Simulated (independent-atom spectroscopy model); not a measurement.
Simulated: angle-resolved photoelectron peak ratio of a uniform film on a substrate, with effective attenuation lengths from TPP-2M inelastic mean free paths (nominal band gaps) corrected for elastic scattering by the single-scattering albedo, Dirac-Hartree-Slater cross sections, magic-angle geometry in the dipole approximation. Angles are from the surface normal. Film ZrO₂ (5.22 g/cm³) on Si (2.33 g/cm³), photon energy 1486.7 eV, peaks O 1s (film) and Si 2s (substrate).

Attenuation lengths: 1.62 nm for the film peak in the film, 2.16 nm for the substrate peak in the film and 2.75 nm in the substrate.

Problem. The model is R = R∞·[1 − exp(−d/(L_f cos θ))]/exp(−d/(L_s cos θ)), with L_f and L_s the lengths of the film and substrate peaks in the film, and R∞ = 1.839 the ratio of the two bulk signals. How thick is the film?

| emission angle (°) | film/substrate ratio |
| --- | --- |
| 0 | 0.934 |
| 10 | 0.950 |
| 20 | 1.00 |
| 30 | 1.10 |
| 40 | 1.27 |
| 45 | 1.40 |
| 50 | 1.57 |
| 55 | 1.80 |

Solution. d = 0.73 nm. At normal emission 1 − exp(−d/L_f) = 0.362 and exp(−d/L_s) = 0.713, which gives R ≈ 0.934.
